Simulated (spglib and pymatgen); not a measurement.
Given:

```xyz
8
Lattice="3.1026 0.0000 0.0000 -1.5513 2.6870 0.0000 0.0000 0.0000 7.5699" Properties=species:S:1:pos:R:3 pbc="T T T"
Li     0.0000     0.0000     0.0000
Li     0.0000     0.0000     3.7850
Li     0.0000     1.7913     1.8925
Li     1.5513     0.8957     5.6774
O      0.0000     1.7913     4.9096
O      1.5513     0.8957     2.6603
O      1.5513     0.8957     1.1247
O      0.0000     1.7913     6.4453
```

Problem. Reduce this cell to its standard setting and name the space group.

Solution. Hexagonal, point group 6/mmm, Pearson symbol hP8; the primitive cell holds 8 atoms. Sites, in one of the equivalent choices of origin:

Space group P6₃/mmc (No. 194); a = b = 3.1026 Å, c = 7.5699 Å, α = β = 90.00°, γ = 120.00°

```csv
atom,site,symmetry,x,y,z
Li,2a,-3m.,0.0000,0.0000,0.0000
Li,2c,-6m2,0.3333,0.6667,0.2500
O,4f,3m.,0.6667,0.3333,0.1486
```

Structure: Materials Project mp-841, relaxed with DFT. Worked out with spglib and pymatgen to 0.01 Å.
